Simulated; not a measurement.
WC:
```yaml
crystal:
  lattice:
    - [0.00000, 2.33039, 2.33039]
    - [2.33039, 0.00000, 2.33039]
    - [2.33039, 2.33039, 0.00000]
  atoms:
    - { symbol: W, position: [0.00000, 0.00000, 0.00000] }
    - { symbol: C, position: [0.25000, 0.25000, 0.25000] }
```

Relaxed with PBEsol. Special points in fractions of this cell's reciprocal vectors: Γ (0.000, 0.000, 0.000); X (0.500, 0.000, 0.500); U (0.625, 0.250, 0.625); K (0.375, 0.375, 0.750); L (0.500, 0.500, 0.500); W (0.500, 0.250, 0.750).

### Question
List the band energies nearest the Fermi level at these points for PBEsol in a plane-wave PAW code.

### Answer
In eV from the Fermi level; about four levels below and three above (degenerate sets whole), none deeper than 8.9 eV; … stands for higher levels left out; points with the same levels are listed once.

```tsv
k	below	above
Γ	-5.78 -5.78 -5.78 -0.07 -0.07	2.72 …
X	-7.54 -2.72 -2.72 -2.20	1.56 1.86 2.81 2.81
U	-6.67 -3.62 -3.51 -2.50	0.47 1.75 4.54
L	-5.68 -5.06 -5.06	0.82 0.82 1.20
W	-6.12 -4.83 -3.18 -2.07	0.12 1.72 3.74
```

Space group F-43m (zinc blende). The start of the workflow was typed in or built on a structure type; neither database checked (COD, Materials Project) lists it. It is not the phase usual at ambient conditions (space group No. 187). The PBEsol relaxation kept the symmetry of its start; of distortions, only those at the zone centre were tested. No spin polarisation was allowed. Its formation energy is positive at this level, so the cell may be metastable or incomplete. Spin–orbit coupling is left out wherever it is not named.

Potentials: the earlier of the program's two PAW sets. The files were generated under PBE; for other functionals the program regenerates the frozen cores, and for LDA and PBEsol the local potential too.
